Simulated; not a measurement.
LiNbO3 in space group R-3c (No. 167; Li on 6a, Nb on 6b, O on 18e) under volume change, the unnamed program at the r²SCAN level (PAW), shape and atoms relaxed at each volume.

```tsv
V (Å³/atom)	E − E(relaxed) (meV/atom)	P (GPa)	gap on the k-mesh (eV)
9.665	51.4	18.85	3.21
9.984	21.5	11.49	3.16
10.302	5.1	5.25	3.09
10.621	0.0	0.02	2.98
10.940	4.4	-4.38	2.88
11.258	16.8	-7.97	2.78
11.577	35.6	-10.99	2.68
```

What does a third-order Birch–Murnaghan fit give for V₀, B₀ and B′?

V₀ = 10.62 Å³/atom, B₀ = 158 GPa, B′ = 4.9.

How does the gap respond to pressure near equilibrium?

It opens by roughly 20 meV/GPa: from 2.88 eV at -4.38 GPa to 3.09 eV at 5.25 GPa (for the gap sampled on this mesh). Under stronger compression it opens more slowly.

The workflow started from a Materials Project entry (that database holds measured and hypothetical structures alike); the Crystallography Open Database files this formula in space group No. 167, but the cells were not matched. It is not the phase usual at ambient conditions (space group No. 161). The cell was relaxed with r²SCAN under the symmetry of its start; its stability against distortions is not shown here. The run is not spin-polarised. Scalar-relativistic: spin–orbit coupling is off unless named, which matters more the heavier the elements.

Potentials: the later of the program's two PAW sets.
